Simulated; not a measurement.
VO2 (rutile)

```xyz
6
Lattice="4.5414 0.0000 0.0000 0.0000 4.5414 0.0000 0.0000 0.0000 2.8318" Properties=species:S:1:pos:R:3 pbc="T T T"
V      0.0000     0.0000     0.0000
V      2.2707     2.2707     1.4159
O      1.3639     1.3639     0.0000
O      3.6346     0.9067     1.4159
O      0.9067     3.6346     1.4159
O      3.1774     3.1774     0.0000
```

The slice is a (010) plane (indices of the conventional cell) through the point (0.500, 0.500, 0.500) (fractional), spanned by u = [001] and v = [100] in vectors of this cell: u (2.83 Å) and v (4.54 Å, at 90° to u). It covers one period; positions are fractions (u, v).

These are r2SCAN (plane waves to 500 eV, PAW, scalar-relativistic) values and carry that method's errors. k mesh 10×10×16. Inside the PAW spheres the values are not all-electron values, and peaks at nuclei hang on which shells count as valence. Relaxed VO2 ends ferromagnetic. The PAW data are the program's earlier set. This is a high-temperature form of VO2. VO2 is run spin-polarised and with no Hubbard U. VO2 was relaxed with its symmetry unable to fall. Other magnetic orders were not checked, so this need not be the ground state.

**Question.** Predict the map of the electrostatic potential energy of an electron, from the cell's mean on the slice.

**Answer.** 
```
v \ u  0.00  0.12  0.24  0.35  0.47  0.59  0.71  0.82  0.94
-----  ----  ----  ----  ----  ----  ----  ----  ----  ----
0.93      x     x     x  <3.0   4.5  <3.0  <3.0     x     x
0.86      x     x  <3.0   3.2   5.5   4.8  <3.0  <3.0     x
0.79   <3.0  <3.0   3.9   6.6   7.3   7.0   5.6  <3.0  <3.0
0.71    6.3   6.9   8.4   9.3   9.2   9.3   9.0   7.7   6.4
0.64    9.8  10.0  10.5  10.8  10.8  10.8  10.7  10.2   9.8
0.57   11.1  11.1  11.3  11.3  11.4  11.4  11.3  11.2  11.1
0.50   11.4  11.4  11.4  11.4  11.4  11.4  11.4  11.4  11.4
0.43   11.1  11.1  11.3  11.3  11.4  11.4  11.3  11.2  11.1
0.36    9.8  10.0  10.5  10.8  10.8  10.8  10.7  10.2   9.8
0.29    6.3   6.9   8.4   9.3   9.2   9.3   9.0   7.7   6.4
0.21   <3.0  <3.0   3.9   6.6   7.3   7.0   5.6  <3.0  <3.0
0.14      x     x  <3.0   3.2   5.5   4.8  <3.0  <3.0     x
0.07      x     x     x  <3.0   4.5  <3.0  <3.0     x     x
0.00      x     x     x  <3.0   3.9  <3.0  <3.0     x     x
```

Values: electrostatic potential energy of an electron, from the cell's mean, in eV. Points within 0.8 Å of a nucleus are blanked (x), as the pseudised field means little there. Values under 3 eV are set to 3. The zero, the cell's mean, hangs on the PAW cores.
